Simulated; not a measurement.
ZrO₂:
```cif
data_O8Zr4
_chemical_formula_sum 'Zr4 O8'
_space_group_name_H-M_alt 'Pca21'
_space_group_IT_number 29
_space_group_name_Hall 'P 2c -2ac'
_cell_length_a 5.28732
_cell_length_b 5.07261
_cell_length_c 5.09796
_cell_angle_alpha 90.000
_cell_angle_beta 90.000
_cell_angle_gamma 90.000
loop_
_atom_site_label
_atom_site_type_symbol
_atom_site_symmetry_multiplicity
_atom_site_Wyckoff_symbol
_atom_site_fract_x
_atom_site_fract_y
_atom_site_fract_z
_atom_site_occupancy
Zr1 Zr 4 a 0.03059 0.26640 0.24884 1
O1 O 4 a 0.36585 0.06764 0.10713 1
O2 O 4 a 0.22914 0.53627 0.00003 1
```

Relaxed at zero pressure with plane-wave PAW r²SCAN.

**Question.** The volume is raised by 6 % and shape and atoms relax at that volume. What pressure results, and how do the axes share the change?

**Answer.** -8.6 GPa; a 3.0 %, b 1.3 %, c 1.6 %; the energy rises by 22 meV/atom.

**Question.** The gap sampled on the k-mesh is 4.41 eV before. And after?

**Answer.** 4.50 eV.

**Question.** Give the new structure.

**Answer.** 
Space group Pca2₁ (No. 29); a = 5.446 Å, b = 5.137 Å, c = 5.181 Å, α = β = γ = 90.00°

```json
[
 {"atom": "Zr", "site": "4a", "symmetry": "1", "x": "0.0321", "y": "0.2619", "z": "0.2592"},
 {"atom": "O", "site": "4a", "symmetry": "1", "x": "0.3591", "y": "0.0524", "z": "0.0966"},
 {"atom": "O", "site": "4a", "symmetry": "1", "x": "0.2063", "y": "0.5211", "z": "0.0002"}
]
```

The phase is kept; no other phase was compared at this pressure.

Space group Pca2_1. The cell was relaxed with r²SCAN under the symmetry of its start. No spin polarisation was allowed. Scalar-relativistic: spin–orbit coupling is off unless named, which matters more the heavier the elements.

Potentials: the later of the program's two PAW sets.
